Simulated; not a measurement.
HfO₂ (rutile, P4_2/mnm) at seven volumes, PBEsol (plane waves, PAW), shape and atoms relaxed at each. One row is withheld.

```
V (Å³/atom)  P (GPa)  gap on the k-mesh (eV)
-----------  -------  ----------------------
11.363             ?                       ?
11.737         15.46                    4.10
12.112          7.12                    3.99
12.487          0.00                    3.89
12.861         -6.05                    3.81
13.236        -11.12                    3.74
13.610        -15.34                    3.69
```

Problem. Fit the shown pressures and predict the withheld one.

Solution. Third-order Birch–Murnaghan: P = (3/2)B₀(x^(7/2) − x^(5/2))[1 + (3/4)(B′ − 4)(x − 1)] with x = (V₀/V)^(2/3). Least squares on the six rows gives V₀ = 12.486 Å³/atom, B₀ = 217.2 GPa, B′ = 4.59. At V = 11.363, x = 1.0648 and P = 25.43 GPa. The run itself gave 25.26 GPa.

Problem. Do the same for the gap.

Solution. A parabola in y = ln(V/V₀) gives E_g = 3.89 + (-3.0)y + (7)y² eV; at y = -0.0942 that is 4.23 eV. The run gave 4.23 eV.

The first step of the workflow began from a Materials Project structure, measured or hypothetical; the Crystallography Open Database copy checked does not list it. It is not the phase usual at ambient conditions (monoclinic, space group No. 14). The PBEsol relaxation kept the symmetry of its start; its stability against distortions is not shown here. The run is not spin-polarised. Spin–orbit coupling is left out wherever it is not named.

Potentials: the earlier of the program's two PAW sets. The files were generated under PBE; for other functionals the program regenerates the frozen cores, and for LDA and PBEsol the local potential too.
